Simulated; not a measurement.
These are results of an electronic-structure code, DFT PBE, scalar-relativistic, plane waves, PAW, and for the lanthanide a 4f-in-core norm-conserving potential, not measurements. All cells share a 690 eV cutoff and Γ-centred k meshes spaced at most about 0.3 Å⁻¹ (about 0.25 or finer for metals, 2π included). No spin polarisation in the final relaxations.

Temperature and zero-point effects are left out. All come from trial cells, and lower structures may exist.

Question: Which of these relaxed structures of TbSbO₃ is the lowest in energy?
A.

```xyz
5
Lattice="4.3520 0.0000 0.0000 0.0000 4.3520 0.0000 0.0000 0.0000 4.3520" Properties=species:S:1:pos:R:3 pbc="T T T"
Tb    0.0000    0.0000    0.0000
Sb    2.1760    2.1760    2.1760
O     2.1760    0.0000    0.0000
O     0.0000    2.1760    0.0000
O     0.0000    0.0000    2.1760
```

B.

```xyz
5
Lattice="4.6623 0.0000 0.0000 0.0000 4.6623 0.0000 0.0000 0.0000 4.0860" Properties=species:S:1:pos:R:3 pbc="T T T"
Tb    0.0000    0.0000    0.0000
Sb    2.3312    2.3312    2.0430
O     0.0000    2.3312    2.0430
O     2.3312    0.0000    2.0430
O     0.0000    0.0000    2.0430
```

C.

```xyz
5
Lattice="4.2505 0.0000 0.0000 0.0000 4.2505 0.0000 0.0000 0.0000 4.2505" Properties=species:S:1:pos:R:3 pbc="T T T"
Tb    0.0000    0.0000    0.0000
Sb    2.1253    2.1253    2.1253
O     2.1253    2.1253    0.0000
O     0.0000    2.1253    2.1253
O     2.1253    0.0000    2.1253
```

Answer: A. It has the cubic perovskite type, space group Pm-3m (No. 221); the next, C, with the cubic perovskite type, space group Pm-3m (No. 221), lies 19 meV/atom higher. Counting O atoms around Sb and Tb (those within 1.25 times the shortest such distance or 1.15 times the sum of covalent radii, 1.27 where that leaves under three; the shortest distance is added where it exceeds 1.18 times the sum of covalent radii), the lowest has Tb 6, Sb 12 from 3.1 Å and the next has Tb 12, Sb 6.

Spin–orbit coupling, which can matter for Sb, is left out. Cells relaxed within their symmetry can be saddle points. Some structure types and database cells were kept out of the candidates from the start, so a known form may be missing.

The lanthanide is trivalent by construction, without f bands, f moments or other valences.

Cost: 3 of the runs behind this (PBE cell relaxation; inputs of 5 atoms) needed 2.5 to 4.9 min of wall time each, on one thread of AMD EPYC (Zen 3). Launch command: `dft run input.yaml --threads 1 --pin off --max-ram 2560MiB --backend cpu --events-out ev --progress --plain --runs-dir out`. The hosts were shared with other jobs. The program was a development build.
